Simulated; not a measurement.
CaCl2:
Space group Pnnm (No. 58); a = 6.4521 Å, b = 6.4632 Å, c = 4.1950 Å, α = β = γ = 90.00°

```json
[
 {"atom": "Ca", "site": "2a", "symmetry": "..2/m", "x": "0.0000", "y": "0.0000", "z": "0.0000"},
 {"atom": "Cl", "site": "4g", "symmetry": "..m", "x": "0.3024", "y": "0.3050", "z": "0.0000"}
]
```

This is the PBE-relaxed structure.

Question: All from the unnamed program at the PBE level (PAW), unless another level is named. Predict the hole effective mass.

Answer: 2.0, 2.1, 2.6 mₑ (principal values).

Question: What about the formation energy from the elements (no fitted shifts)?

Answer: -2.41 eV/atom.

Question: Next, the band gap?

Answer: 5.33 eV (direct).

Question: Give the weight of the valence-edge state by species (Voronoi cells).

Answer: Cl 99 %.

The workflow started from a Materials Project entry (that database holds measured and hypothetical structures alike); the Crystallography Open Database files this formula in space group No. 58, but the cells were not matched. Whether it is the stable phase at ambient conditions was not checked. The cell was relaxed with PBE under the symmetry of its start; whether a distortion lowers the energy is not shown. The references are the lowest solids computed at this level, not always the standard phases (solids in place of the gases).

Potentials: the later of the program's two PAW sets.
